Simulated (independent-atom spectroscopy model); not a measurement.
# Angle-resolved photoemission from 3.2 nm PbS on InP

Model calculation of the angle-resolved photoelectron peak ratio of a uniform film on a substrate, with effective attenuation lengths from TPP-2M inelastic mean free paths (nominal band gaps) corrected for elastic scattering by the single-scattering albedo, Dirac-Hartree-Slater cross sections, magic-angle geometry in the dipole approximation. Angles are from the surface normal. Film PbS (7.52 g/cm³) on InP (4.81 g/cm³), photon energy 1486.7 eV, peaks Pb 4d5/2 (film) and In 3d5/2 (substrate).

Attenuation lengths: 1.82 nm for the film peak in the film, 1.78 nm for the substrate peak in the film and 1.98 nm in the substrate.

The ratio is R = R∞·[1 − exp(−d/(L_f cos θ))]/exp(−d/(L_s cos θ)), with L_f and L_s the first two lengths and R∞ = 0.8749 the ratio of the bulk signals, which holds the third.

```csv
emission angle (°),film/substrate ratio
0,4.38
10,4.53
20,5.02
30,6.07
40,8.24
45,10.2
50,13.4
55,19.2
```
